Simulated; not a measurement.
KLuS$_{2}$:
```yaml
crystal:
  lattice:
    - [1.95449, 1.12843, 7.23696]
    - [-1.95449, 1.12843, 7.23696]
    - [0.00000, -2.25685, 7.23696]
  atoms:
    - { symbol: Lu, position: [0.50000, 0.50000, 0.50000] }
    - { symbol: K, position: [0.00000, 0.00000, 0.00000] }
    - { symbol: S, position: [0.23341, 0.23341, 0.23341] }
    - { symbol: S, position: [0.76659, 0.76659, 0.76659] }
```

Cartesian axes are those of the cell as given.

**Question.** Give the high-frequency dielectric tensor and the Born effective charge tensors of the independent atoms from DFPT, DFT-PBEsol with PAW potentials.

**Answer.** 
ε∞:
```
5.62  0.00  0.00
0.00  5.62  0.00
0.00  0.00  4.22
```
Z* of atom 1 (Lu), rows: field, columns: displacement, in e:
```
4.24  0.00  0.00
0.00  4.24  0.00
0.00  0.00  1.74
```
Z* of atom 2 (K), rows: field, columns: displacement, in e:
```
1.01  0.00  0.00
0.00  1.01  0.00
0.00  0.00  1.78
```
Z* of atom 3 (S), rows: field, columns: displacement, in e:
```
-2.62   0.00   0.00
 0.00  -2.62   0.00
 0.00   0.00  -1.76
```

Space group R-3m. The workflow started from an entry of the Crystallography Open Database (COD, 301 K). Whether it is the stable phase at ambient conditions was not checked. The cell was relaxed with PBEsol under the symmetry of its start; of distortions, only those at the zone centre were tested. Scalar-relativistic: spin–orbit coupling is off unless named, which matters more the heavier the elements.

Potentials: the later of the program's two PAW sets.
